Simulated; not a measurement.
The relaxed structure here is a generated cell of Zr: the first start was made by a random draw of sites in a space group, and the end was not matched to a known phase here, so it may be hypothetical. Known forms of Zr include space group No. 194.

A relaxed structure of Zr. Method: PBE (plane waves to 420 eV, PAW, scalar-relativistic).

```
CELL_PARAMETERS angstrom
      3.18878     0.00000     0.00000
     -1.59439     2.76157     0.00000
      0.00000     0.00000     8.06804
ATOMIC_POSITIONS crystal
  Zr 0.66667 0.33333 0.68404
  Zr 0.66667 0.33333 0.31596
  Zr 0.33333 0.66667 0.00000
```

### Question
Find the space group and the Wyckoff positions (tolerance 0.01 Å).

### Answer
Space group P-6m2 (No. 187); a = b = 3.1888 Å, c = 8.0680 Å, α = β = 90.00°, γ = 120.00°

```json
[
 {"atom": "Zr", "site": "2i", "symmetry": "3m.", "x": "0.6667", "y": "0.3333", "z": "0.3160"},
 {"atom": "Zr", "site": "1c", "symmetry": "-6m2", "x": "0.3333", "y": "0.6667", "z": "0.0000"}
]
```

### Question
Give the shortest distances between elements (the closest pairs, up to four, under 3.6 Å).

### Answer
Zr–Zr 2.97 Å.

The volume per atom is 23.68 Å³ and the band gap comes out as zero (metallic). The density of states at the Fermi level is about 0.75 states/eV/atom (0.05 eV Fermi–Dirac broadening, 17×17×6 k-mesh).

No spin polarisation in the result.

The run could not lose the symmetry of its start, so the end can be a saddle point.
